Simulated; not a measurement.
Crystals of one structure type (zinc blende) and one family of elements, relaxed and computed with an electronic-structure code at the PBE level (PAW).

```tsv
crystal	V (Å³/atom)	gap (eV)
BN	5.95	4.46
AlN	10.67	?
BP	11.76	1.25
GaN	11.77	1.54
BAs	13.90	1.20
GaAs	23.70	0.16
InP	26.46	0.44
```

Task: Fit a straight line to E_g against V and predict the withheld value.

Result: Least squares on the 6 shown rows: E_g = -0.161 × V + (4.018), with a scatter of 0.80. For AlN this gives 2.30. The run itself gave 3.31, further from the line than the scatter.

All cells were relaxed under the symmetry of their starts (and spin orders); stability against distortions was not tested throughout. Spin–orbit coupling is left out wherever it is not named.

Potentials: the earlier of the program's two PAW sets.
